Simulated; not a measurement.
From the elastic tensor of DyAgB4F16 to moduli and sound speeds

Method: DFT PBE, scalar-relativistic, plane waves, PAW, and for the lanthanide a 4f-in-core norm-conserving potential. Plane waves to 630 eV; Γ-centred k mesh 4×4×4; fixed occupations. No spin polarisation.

Space group P1 (No. 1), triclinic, a = 5.407 Å, b = 6.876 Å, c = 9.519 Å, α = 99.0°, β = 92.7°, γ = 90.1°. Around Dy lie 8 F at 2.18–2.42 Å and 2 B at 2.99–3.01 Å; Ag is surrounded by 5 F at 2.42–2.58 Å; around B on its first site lie 1 F at 1.35 Å, 3 F at 1.44–1.45 Å and 1 Dy at 3.01 Å; B on its second site is surrounded by 3 F at 1.35–1.40 Å and 1 F at 1.53 Å; B on its third site is surrounded by 2 F at 1.37 Å, 2 F at 1.46–1.47 Å and 1 Dy at 2.99 Å; F on its first site is surrounded by 1 B at 1.44 Å, 3 F at 2.31–2.34 Å and 1 Dy at 2.34 Å; 16 more sites not described.

The structure comes from a generated guess, relaxed at this level; another structure or a mixture of phases may lie lower. No dispersion correction is applied, so modes and constants that involve weak contacts between layers, chains or molecules come out too soft.

Relaxed-ion constants (GPa, on the Cartesian axes of the calculation):
```
23.8  2.2  3.4  0.0 -1.4  0.2
 2.2  3.8  0.4  0.0  0.1  0.1
 3.3  0.4  7.0 -0.5 -0.2 -0.2
 0.0  0.0 -0.5  0.7  0.1  0.0
-1.4  0.1 -0.2  0.1  4.7  0.3
 0.2  0.1 -0.2  0.0  0.3  1.2
```

Density 2.937 g/cm³; 22 atoms in 349.12 Å³.

```
Bulk modulus, Voigt / Reuss / Hill          : 5.2 / 2.6 / 3.9 GPa
Shear modulus, Voigt / Reuss / Hill         : 3.2 / 1.5 / 2.4 GPa
Young's modulus                             : 6 GPa
Poisson ratio                               : 0.247
Pugh ratio B/G                              : 1.65 (under 1.75, the rule of thumb for brittle)
Universal anisotropy index                  : 6.61
Longitudinal and transverse sound speeds    : 1552 and 899 m/s
Debye temperature from the mean sound speed : 118 K
```

The lanthanide is trivalent by construction, without f bands, f moments or other valences.

Cost: the PBE elastic-constant run behind this (22 atoms in its input) took 71 min of wall time on 5 threads of Intel Xeon 6975P-C (Granite Rapids), with a peak memory of 3.2 GiB. Launch command: `dft run input.yaml --threads 5 --pin off --max-ram 17920MiB --backend cpu --events-out ev --progress --plain --runs-dir out`. The host was shared, so the time is rough. The program was a development build.
